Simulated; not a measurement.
## Ti: computed property card

Ti:
```cif
data_Ti2
_chemical_formula_sum 'Ti2'
_space_group_name_H-M_alt 'P 1'
_space_group_IT_number 1
_cell_length_a 4.14684
_cell_length_b 4.14684
_cell_length_c 4.14684
_cell_angle_alpha 60.000
_cell_angle_beta 60.000
_cell_angle_gamma 60.000
loop_
_space_group_symop_operation_xyz
  'x, y, z'
loop_
_atom_site_label
_atom_site_type_symbol
_atom_site_fract_x
_atom_site_fract_y
_atom_site_fract_z
_atom_site_occupancy
Ti1 Ti 0.00000 0.00000 0.00000 1
Ti2 Ti 0.25000 0.25000 0.25000 1
```
Starting moments (μB, in the order of the atoms Ti Ti): 2.1 2.1.

Space group Fd-3m (No. 227), diamond; conventional cell a = 5.8645 Å, b = 5.8645 Å, c = 5.8645 Å, α = 90.00°, β = 90.00°, γ = 90.00°.

Method: the unnamed program at the PBEsol level (PAW). Structure relaxed to zero pressure with the same functional. Other levels are named where they apply.

### Cell and energy

```yaml
volume_per_atom: 25.21 Å³
density: 3.15 g/cm³
```

### Electronic structure

```yaml
electronic_character: metallic (no gap)
Density of states at the Fermi level: 1.8 states/eV per atom (mean over ±0.08 eV)
```

### Magnetism

```yaml
magnetic_order: ferromagnetic
net_moment: 2.15 μB per atom
```

### Mechanics

```yaml
Bulk modulus (Birch–Murnaghan fit): 22.2 GPa
Pressure derivative B′: 1.1
Elastic constants (relaxed ions, GPa): C11 = -17.6, C12 = 41.5, C44 = -149
mechanical_stability: unstable (C has a negative eigenvalue)
```

The start of the workflow was typed in or built on a structure type; neither database checked (COD, Materials Project) lists it. It is not the phase usual at ambient conditions (space group No. 194). The PBEsol relaxation kept the symmetry of its start. The final state is ferromagnetic, chosen from 4 collinear starts compared on coarse meshes (ties went to the first, and starts can fall back to one state), not a proven ground state. As this level gives no gap, shear constants depend on the k-mesh and smearing (Fermi–Dirac, 0.1 eV here).

Potentials: the earlier of the program's two PAW sets. The files were generated under PBE; for other functionals the program regenerates the frozen cores, and for LDA and PBEsol the local potential too.
